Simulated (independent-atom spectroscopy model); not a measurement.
## X-ray reflectivity of GaAs / TiN / SiC

Model calculation of the specular X-ray reflectivity by Parratt recursion with Névot-Croce roughness and Henke factors; no beam divergence or background; θ is the grazing angle of incidence, not 2θ. Photon energy 10000 eV; layers from the top.

```
layer  density (g/cm³)  thickness (nm)  roughness of its top (nm)
 GaAs             4.79            5.66                       0.34
  TiN             5.17             3.2                       0.53
  SiC             3.21       substrate                       0.97
```

| θ (°) | log₁₀ R |
| --- | --- |
| 0.1 | -0.01 |
| 0.15 | -0.02 |
| 0.2 | -0.04 |
| 0.25 | -0.51 |
| 0.3 | -0.97 |
| 0.35 | -1.52 |
| 0.4 | -2.25 |
| 0.45 | -3.08 |
| 0.5 | -2.77 |
| 0.55 | -2.55 |
| 0.6 | -2.53 |
| 0.65 | -2.64 |
| 0.7 | -2.83 |
| 0.75 | -3.11 |
| 0.8 | -3.44 |
| 0.85 | -3.74 |
| 0.9 | -3.90 |
| 0.95 | -3.93 |
| 1 | -3.95 |
| 1.05 | -4.01 |
| 1.1 | -4.08 |
| 1.15 | -4.16 |
| 1.2 | -4.22 |
| 1.25 | -4.27 |
| 1.3 | -4.33 |
| 1.35 | -4.42 |
| 1.4 | -4.53 |
| 1.45 | -4.68 |
| 1.5 | -4.84 |
| 1.55 | -4.99 |
| 1.6 | -5.09 |
| 1.65 | -5.14 |
| 1.7 | -5.16 |
| 1.75 | -5.18 |
| 1.8 | -5.21 |
| 1.85 | -5.26 |
| 1.9 | -5.33 |
| 1.95 | -5.42 |
| 2 | -5.52 |
| 2.05 | -5.63 |
| 2.1 | -5.74 |
| 2.15 | -5.84 |
| 2.2 | -5.93 |
| 2.25 | -6.00 |
| 2.3 | -6.05 |
| 2.35 | -6.10 |
| 2.4 | -6.15 |
| 2.45 | -6.20 |
| 2.5 | -6.27 |
| 2.55 | -6.34 |
| 2.6 | -6.43 |
| 2.65 | -6.52 |
| 2.7 | -6.61 |
| 2.75 | -6.70 |
| 2.8 | -6.78 |
| 2.85 | -6.86 |
| 2.9 | -6.93 |
| 2.95 | -6.99 |
| 3 | -7.06 |
| 3.05 | -7.13 |

The reflectivity stays below one half from 0.25° on. Away from its ends the grid shows 1 minimum deeper than 0.02 in log₁₀ R, and log₁₀ R is -7.1 at 3.05°.
